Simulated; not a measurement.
In r²SCAN (plane waves, PAW), LaTaO₄ in the orthorhombic phase (Cmc2_1; Pearson symbol oS24) relaxes to a = 3.953 Å, b = 14.712 Å, c = 5.649 Å. Against the elements it lies at -3.49 eV/atom, with no fitted shifts.

It is gapped at this level: 3.89 eV (indirect). The electron mass is 1.3, 1.5, 1.8 mₑ (principal values). The hole mass is 1.6, 3.1, 4.0 mₑ (principal values).

An equation-of-state fit gives a bulk modulus of 121 GPa. Bader charges are La +2.23, Ta +3.02, O -1.33 to -1.29 e.

The workflow started from a Materials Project entry (that database holds measured and hypothetical structures alike); the Crystallography Open Database files this formula in space group No. 36, but the cells were not matched. Whether it is the stable phase at ambient conditions was not checked. The r²SCAN relaxation kept the symmetry of its start; its stability against distortions is not shown here. The run is not spin-polarised. The references are the lowest solids computed at this level, not always the standard phases (solids in place of the gases). Scalar-relativistic: spin–orbit coupling is off unless named, which matters more the heavier the elements.

Potentials: the later of the program's two PAW sets.
